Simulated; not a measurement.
Q: K2PdF6 in space group P-3m1 (No. 164; K on 2d, Pd on 1a, F on 6i) is relaxed with the unnamed program at the PBEsol level (PAW). What lattice parameters of the conventional cell result?

A: a = 5.722 Å, c = 4.673 Å.

Q: Give the free coordinates with the occupied sites.

A: In one choice of origin and axes:

```
atom  site  symmetry       x       y       z
----  ----  --------  ------  ------  ------
K       2d       3m.  0.6667  0.3333  0.2783
Pd      1a      -3m.  0.0000  0.0000  0.0000
F       6i       .m.  0.1622  0.3244  0.2235
```

Q: Is it a metal or does it have a gap at this level?

A: A gap of 2.12 eV.

The workflow started from a Materials Project entry (that database holds measured and hypothetical structures alike); the Crystallography Open Database files this formula in space group No. 164, but the cells were not matched. Its standing as an ambient phase is unchecked. Symmetry was held in the PBEsol relaxation; its stability against distortions is not shown here. The run is not spin-polarised. Spin–orbit coupling is left out wherever it is not named.

Potentials: the later of the program's two PAW sets.
